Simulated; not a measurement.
BaTi2Te2O:
```cif
data_BaOTe2Ti2
_chemical_formula_sum 'Ba1 Ti2 Te2 O1'
_space_group_name_H-M_alt 'P 1'
_space_group_IT_number 1
_cell_length_a 4.12622
_cell_length_b 4.12622
_cell_length_c 8.14361
_cell_angle_alpha 90.000
_cell_angle_beta 90.000
_cell_angle_gamma 90.000
loop_
_space_group_symop_operation_xyz
  'x, y, z'
loop_
_atom_site_label
_atom_site_type_symbol
_atom_site_fract_x
_atom_site_fract_y
_atom_site_fract_z
_atom_site_occupancy
Ba1 Ba 0.00000 0.00000 0.00000 1
Ti1 Ti 0.50000 0.00000 0.50000 1
Ti2 Ti 0.00000 0.50000 0.50000 1
Te1 Te 0.50000 0.50000 0.74970 1
Te2 Te 0.50000 0.50000 0.25030 1
O1 O 0.00000 0.00000 0.50000 1
```

This is the PBE-relaxed structure.

**Question.** All from plane-wave PAW PBE, unless another level is named. Give the electronic character.

**Answer.** metallic (no gap).

**Question.** And the formation energy from the elements (no fitted shifts)?

**Answer.** -1.52 eV/atom.

**Question.** And the density of states at the Fermi level?

**Answer.** 0.83 states/eV per atom (mean over ±0.08 eV).

Space group P4/mmm. The start of the workflow was typed in or built on a structure type; neither database checked (COD, Materials Project) lists it. Its standing as an ambient phase is unchecked. The cell was relaxed with PBE under the symmetry of its start; its stability against distortions is not shown here. The workflow began spin-polarised and lost its moments. The compound may be a true metal, but semilocal functionals without U, or a wrong spin order, can also close a gap. The references are the lowest solids computed at this level, not always the standard phases (solids in place of the gases). Spin–orbit coupling is left out wherever it is not named.

Potentials: the earlier of the program's two PAW sets.
